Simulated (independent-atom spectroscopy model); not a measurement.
## X-ray reflectivity of Ag / MgO

Model calculation of the specular X-ray reflectivity by Parratt recursion with Névot-Croce roughness and Henke factors; no beam divergence or background; θ is the grazing angle of incidence, not 2θ. Photon energy 8047.8 eV; layers from the top.

| layer | density (g/cm³) | thickness (nm) | roughness of its top (nm) |
| --- | --- | --- | --- |
| Ag | 9.96 | 3.09 | 0.94 |
| MgO | 3.58 | substrate | 0.18 |

(θ (°), log₁₀ R): (0.100, -0.02), (0.150, -0.03), (0.200, -0.05), (0.250, -0.08), (0.300, -0.41), (0.350, -0.64), (0.400, -0.82), (0.450, -0.98), (0.500, -1.13), (0.550, -1.27), (0.600, -1.41), (0.650, -1.55), (0.700, -1.70), (0.750, -1.84), (0.800, -1.99), (0.850, -2.14), (0.900, -2.30), (0.950, -2.47), (1.000, -2.64), (1.050, -2.82), (1.100, -3.00), (1.150, -3.19), (1.200, -3.39), (1.250, -3.58), (1.300, -3.76), (1.350, -3.91), (1.400, -4.02), (1.450, -4.10), (1.500, -4.13), (1.550, -4.15), (1.600, -4.16), (1.650, -4.17), (1.700, -4.19), (1.750, -4.21), (1.800, -4.24), (1.850, -4.27), (1.900, -4.31), (1.950, -4.35), (2.000, -4.40), (2.050, -4.45), (2.100, -4.50), (2.150, -4.55), (2.200, -4.60), (2.250, -4.65), (2.300, -4.70), (2.350, -4.75), (2.400, -4.80), (2.450, -4.84), (2.500, -4.89), (2.550, -4.93)

The reflectivity stays below one half from 0.3° on. Away from its ends the grid shows no minima deeper than 0.02 in log₁₀ R, and log₁₀ R is -4.9 at 2.55°.
